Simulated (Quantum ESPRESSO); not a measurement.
**Quadrupole interaction in Y$_{2}$ClO$_{2}$F (changed cell)**

```yaml
crystal:
  lattice:
    - [4.01969, 0.00000, 0.00000]
    - [0.00000, 4.01969, 0.00000]
    - [0.00000, 0.00000, 5.92066]
  atoms:
    - { symbol: Y, position: [0.50000, 0.00000, 0.68357] }
    - { symbol: Y, position: [0.00000, 0.50000, 0.31643] }
    - { symbol: O, position: [0.00000, 0.00000, 0.50000] }
    - { symbol: O, position: [0.50000, 0.50000, 0.50000] }
    - { symbol: Cl, position: [0.50000, 0.50000, 0.00000] }
    - { symbol: F, position: [0.00000, 0.00000, 0.00000] }
```
The cell was made here from a computed Materials Project entry: one of 2 F replaced by Cl, cell and atoms relaxed (PBE without dispersion, pw.x of a modified build of Quantum ESPRESSO, symmetry kept). The parent is YOF in P4/nmm; whether this form has been observed was not checked. The swapped cell is a model, not a known phase. Stability against distortions was not tested. The run has no spin polarisation.

Computed: field gradients by the PAW reconstruction of the field gradient on a scalar-relativistic PBE ground state (Quantum ESPRESSO, JTH datasets), 25 Ha, k-mesh 6×6×4 through Γ.

```tsv
site	site symmetry	Vzz (10²¹ V/m²)	η_Q	∣C_Q∣ (MHz)
Y (atoms 1, 2)	2mm	4.25	0.98	–
O1 (atom 3)	-4m2	-0.59	0.00	0.36 (¹⁷O)
O2 (atom 4)	-4m2	-0.68	0.00	0.42 (¹⁷O)
Cl (atom 5)	-4m2	2.63	0.00	5.20 (³⁵Cl)
F (atom 6)	-4m2	3.63	0.00	–
```

Quadrupole moments taken as inputs (sizes, barn, from the tables of PySCF and pymatgen): ¹⁷O 0.0256, ³⁵Cl 0.0817.

Principal values are ordered |Vxx| ≤ |Vyy| ≤ |Vzz|, η = (Vxx − Vyy)/Vzz, and C_Q = eQVzz/h is given by its size. Cores are frozen. Against all-electron runs on small test molecules, this scheme's |Vzz| missed by −2 to +6 % on O, −3 to −9 % on Cl, −6 to +4 % (−29 % in KF) on F. Y had no test against all-electron runs. Where η passes 0.9 the sign of Vzz means little. The structure is static (0 K, no zero-point motion).
